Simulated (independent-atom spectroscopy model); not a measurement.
# X-ray reflectivity of WO₃ / Si

Calculated: specular X-ray reflectivity by Parratt recursion with Névot-Croce roughness and Henke factors; no beam divergence or background; θ is the grazing angle of incidence, not 2θ. Photon energy 6930.3 eV; layers from the top.

```
layer  density (g/cm³)  thickness (nm)  roughness of its top (nm)
  WO₃             6.52            35.3                       0.36
   Si             2.33       substrate                        0.9
```

(θ (°), log₁₀ R): (0.080, -0.01), (0.110, -0.02), (0.140, -0.03), (0.170, -0.03), (0.200, -0.04), (0.230, -0.05), (0.260, -0.06), (0.290, -0.08), (0.320, -0.10), (0.350, -0.14), (0.380, -0.26), (0.410, -0.71), (0.440, -0.77), (0.470, -1.21), (0.500, -1.39), (0.530, -1.25), (0.560, -1.61), (0.590, -2.01), (0.620, -1.70), (0.650, -1.74), (0.680, -2.17), (0.710, -2.39), (0.740, -2.08), (0.770, -2.10), (0.800, -2.46), (0.830, -2.77), (0.860, -2.46), (0.890, -2.39), (0.920, -2.64), (0.950, -3.03), (0.980, -2.87), (1.010, -2.69), (1.040, -2.79), (1.070, -3.13), (1.100, -3.26), (1.130, -3.02), (1.160, -2.98), (1.190, -3.18), (1.220, -3.48), (1.250, -3.39), (1.280, -3.23), (1.310, -3.29), (1.340, -3.53), (1.370, -3.68), (1.400, -3.54), (1.430, -3.47), (1.460, -3.59), (1.490, -3.81), (1.520, -3.84), (1.550, -3.71), (1.580, -3.71), (1.610, -3.86), (1.640, -4.02), (1.670, -3.99), (1.700, -3.91), (1.730, -3.95), (1.760, -4.10), (1.790, -4.19), (1.820, -4.14), (1.850, -4.11)

The reflectivity stays below one half from 0.41° on. Away from its ends the grid shows 11 minima deeper than 0.02 in log₁₀ R, and log₁₀ R is -4.1 at 1.85°.
